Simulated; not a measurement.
Geometry optimisation: input, command and trajectory.

```yaml
crystal:
  lattice:
    - [0.0, 3.0457377987, -3.0457377987]
    - [6.0914755975, 0.0, 0.0]
    - [-3.0457377987, -6.0914755975, -3.0457377987]
  atoms:
    - { symbol: As, position: [0.0, 0.0, 0.0] }
    - { symbol: Bi, position: [0.3333333333, 0.3333333333, 0.6666666667] }
    - { symbol: As, position: [0.6666666667, 0.6666666667, 0.3333333333] }
    - { symbol: Te, position: [0.0, 0.5, 0.0] }
    - { symbol: Te, position: [0.3333333333, 0.8333333333, 0.6666666667] }
    - { symbol: Te, position: [0.6666666667, 0.1666666667, 0.3333333333] }
basis:
  ecutwfc: 500
kpoints:
  mp_grid: { grid: [8, 8, 8] }
hamiltonian:
  xc: r2scan
scf:
  occupations: { method: gaussian, width: 0.1 }
output:
  forces: true
  stress: true
  eigenvalues: true
relax:
  adjacent_minimum: "off"
  f_tol: 0.015
  max_steps: 60
  cell: { stress_tol: 0.15 }
```

```bash
dft run input.yaml --threads 1 --pin off --max-ram 2560MiB --backend cpu --events-out ev --progress --plain --runs-dir out
```

These are results of DFT r2SCAN, scalar-relativistic, plane waves, PAW, not measurements.

Of 5 frames 4 are shown, positions in Å and forces in eV/Å; the SCF threshold varies from step to step. Steps run on the plane waves of an earlier cell, with a Pulay correction in the pressure. The basis is chosen afresh for the last frame, the zero of the energies, and at times for earlier ones too; energy and pressure step there, also at an unchanged geometry.

```xyz
6
Lattice="0.0000 3.0457 -3.0457 6.0915 0.0000 0.0000 -3.0457 -6.0915 -3.0457" Properties=species:S:1:pos:R:3:forces:R:3 pbc="T T T" step=1 free_energy_over_end_meV_per_atom=27.30 pressure_GPa=1.05
As    0.0000    0.0000    0.0000    0.0000    0.1538    0.1538
Bi    0.0000   -3.0457   -3.0457    0.0000    0.0000    0.0000
As    3.0457    0.0000   -3.0457    0.0000   -0.1538   -0.1538
Te    3.0457    0.0000    0.0000    0.0000   -0.6804   -0.6804
Te    3.0457   -3.0457   -3.0457    0.0000    0.0000    0.0000
Te    0.0000    0.0000   -3.0457    0.0000    0.6804    0.6804
6
Lattice="0.0000 3.0704 -3.0704 6.1126 0.0000 0.0000 -3.0563 -6.1411 -3.0706" Properties=species:S:1:pos:R:3:forces:R:3 pbc="T T T" step=2 free_energy_over_end_meV_per_atom=3.44 pressure_GPa=-0.82
As    0.0000    0.0584    0.0584    0.0000   -0.0795   -0.0795
Bi    0.0000   -3.0706   -3.0706    0.0000    0.0000    0.0000
As    3.0563   -0.0585   -3.1289    0.0000    0.0795    0.0795
Te    3.0563   -0.1409   -0.1409    0.0000    0.1530    0.1530
Te    3.0563   -3.0706   -3.0706    0.0000    0.0000    0.0000
Te    0.0000    0.1409   -2.9296    0.0000   -0.1530   -0.1530
6
Lattice="0.0000 3.0451 -3.0451 6.0958 0.0000 0.0000 -3.0479 -6.1218 -3.0767" Properties=species:S:1:pos:R:3:forces:R:3 pbc="T T T" step=3 free_energy_over_end_meV_per_atom=0.21 pressure_GPa=-0.04
As    0.0000    0.0432    0.0432    0.0000   -0.0133   -0.0133
Bi    0.0000   -3.0662   -3.0662    0.0000    0.0000    0.0000
As    3.0479   -0.0537   -3.0989    0.0000    0.0133    0.0133
Te    3.0479   -0.1162   -0.1162    0.0000    0.0231    0.0231
Te    3.0479   -3.0662   -3.0662    0.0000    0.0000    0.0000
Te    0.0000    0.1057   -2.9394    0.0000   -0.0231   -0.0231
6
Lattice="0.0000 3.0330 -3.0330 6.0960 0.0000 0.0000 -3.0480 -6.1304 -3.0974" Properties=species:S:1:pos:R:3:forces:R:3 pbc="T T T" step=5 free_energy_over_end_meV_per_atom=0.00 pressure_GPa=0.01
As    0.0000    0.0397    0.0397    0.0000   -0.0001   -0.0001
Bi    0.0000   -3.0760   -3.0760    0.0000    0.0000    0.0000
As    3.0480   -0.0612   -3.0942    0.0000    0.0001    0.0001
Te    3.0480   -0.1115   -0.1115    0.0000   -0.0068   -0.0068
Te    3.0480   -3.0760   -3.0760    0.0000    0.0000    0.0000
Te    0.0000    0.0900   -2.9430    0.0000    0.0068    0.0068
```

Time: 2.4 min on 1 thread of AMD EPYC 9R45 96-Core Processor (Zen 5) (shared host), peak memory 1.3 GiB.

Spin–orbit coupling is left out, which can shift energies with elements as heavy as these.